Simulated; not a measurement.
YN:
```
CELL_PARAMETERS angstrom
      0.00000     2.44791     2.44791
      2.44791     0.00000     2.44791
      2.44791     2.44791     0.00000
ATOMIC_POSITIONS crystal
  N  0.00000 0.00000 0.00000
  Y  0.50000 0.50000 0.50000
```

Cartesian axes are those of the cell as given.

Problem. Give the high-frequency dielectric tensor and the Born effective charge tensors of the independent atoms from DFPT, r²SCAN in a plane-wave PAW code.

Solution. 
ε∞:
```
9.57  0.00  0.00
0.00  9.57  0.00
0.00  0.00  9.57
```
Z* of atom 1 (N), rows: field, columns: displacement, in e:
```
-4.29   0.00   0.00
 0.00  -4.29   0.00
 0.00   0.00  -4.29
```
Z* of atom 2 (Y), rows: field, columns: displacement, in e:
```
4.29  0.00  0.00
0.00  4.29  0.00
0.00  0.00  4.29
```

Static charges for comparison (Bader): N1 -1.97, Y2 +1.97 e. Born charges measure polarisation by displacement and can exceed these by far.

Space group Fm-3m (rock salt). The r²SCAN relaxation kept the symmetry of its start. No spin polarisation was allowed. Spin–orbit coupling is left out wherever it is not named.

Potentials: the later of the program's two PAW sets.
